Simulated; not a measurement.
A starting guess for VGe$_{2}$:

```yaml
crystal:
  lattice:
    - [-1.59758, 1.59758, 3.91014]
    - [1.59758, -1.59758, 3.91014]
    - [1.59758, 1.59758, -3.91014]
  atoms:
    - { symbol: V, position: [0.00000, 0.00000, 0.00000], spin: 2.0 }
    - { symbol: Ge, position: [0.33530, 0.33530, 0.00000] }
    - { symbol: Ge, position: [0.66470, 0.66470, 0.00000] }
```

Q: What pressure and largest force component does PBE (plane waves, PAW) find here?

A: 19.0 GPa and 0.34 eV/Å.

Q: Cell and atoms are relaxed under the start's symmetry. What changes?

A: The volume grows by 11.7 % and the energy changes by -92 meV/atom; space group I4/mmm. Structure at the end of this first relaxation, on a coarse k-mesh:
```yaml
crystal:
  lattice:
    - [-1.64081, 1.64081, 4.14045]
    - [1.64081, -1.64081, 4.14045]
    - [1.64081, 1.64081, -4.14045]
  atoms:
    - { symbol: V, position: [0.00000, 0.00000, 0.00000] }
    - { symbol: Ge, position: [0.33959, 0.33959, 0.00000] }
    - { symbol: Ge, position: [0.66041, 0.66041, 0.00000] }
```

The cell is a constructed one: a structure type filled with these elements; neither database checked (COD, Materials Project) lists it. Its standing as an ambient phase is unchecked. Symmetry was held in the PBE relaxation; its stability against distortions is not shown here. The workflow began spin-polarised and lost its moments.

Potentials: the later of the program's two PAW sets.
